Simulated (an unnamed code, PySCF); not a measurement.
Question: A design asks for highest occupied level -5.7 to -3.6 eV (PBE/def2-TZVPD, PySCF); atomisation energy De 52 to 71 kcal/mol (CCSD(T)/CBS(def2-TZVPPD,def2-QZVPPD), the unnamed code); orbital gap 4.8 to 6.9 eV (CAM-B3LYP/def2-TZVPD, PySCF). Which of the computed substances qualify?

Answer: This is not unique; one that fits is 

| substance | highest occupied level | atomisation energy De | orbital gap | conditions |
|---|---|---|---|---|
| HIn (SMILES [InH]) | -4.80 eV | 63.1 kcal/mol | 5.97 eV | gas phase, geometry B3LYP-D3(BJ)/def2-TZVPD; geometry B3LYP-D3(BJ)/def2-TZVP (unnamed code). Frozen core, no spin-orbit coupling |

Stability and synthesis are not judged here.
